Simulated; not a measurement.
NbAs4Ge2:
```yaml
crystal:
  lattice:
    - [3.76387, 0.00000, 0.00000]
    - [-1.88193, 3.25961, 0.00000]
    - [0.00000, 0.00000, 47.00000]
  atoms:
    - { symbol: As, position: [0.33333, 0.66667, 0.39161] }
    - { symbol: Ge, position: [0.66667, 0.33333, 0.41595] }
    - { symbol: As, position: [0.66667, 0.33333, 0.46804] }
    - { symbol: Nb, position: [0.00000, 0.00000, 0.50000] }
    - { symbol: As, position: [0.66667, 0.33333, 0.53196] }
    - { symbol: Ge, position: [0.66667, 0.33333, 0.58405] }
    - { symbol: As, position: [0.33333, 0.66667, 0.60839] }
```
The layer is periodic in x and y and isolated along z.

Relaxed with PBE. Special points in fractions of this cell's reciprocal vectors: Γ (0.000, 0.000, 0.000); M (0.500, 0.000, 0.000); K (0.333, 0.333, 0.000).

Task: List the band energies nearest the Fermi level at these points for the unnamed program at the PBE level (PAW).

Result: In eV from the Fermi level; about four levels below and three above (degenerate sets whole), none deeper than 8.9 eV; points with the same levels are listed once.

| k | below | above |
|---|---|---|
| Γ | -0.47 -0.47 -0.35 -0.35 | 0.39 1.47 1.59 |
| M | -1.68 -1.01 -0.46 -0.30 | 1.19 1.44 2.00 |
| K | -2.63 -1.56 -1.46 -1.36 | 0.59 1.03 1.18 |

Space group P-6m2 (MA2Z4 (prismatic core, outer Z over the empty site)-type). The layer was typed in or built on a layer type; whether it exists free-standing was not checked. The cell was relaxed with PBE under the symmetry of its start; whether a distortion lowers the energy is not shown. The workflow began spin-polarised and lost its moments. The cell computed holds one magnetic atom, so no antiferromagnetic order was within reach. Scalar-relativistic: spin–orbit coupling is off unless named, which matters more the heavier the elements.

Potentials: the later of the program's two PAW sets.
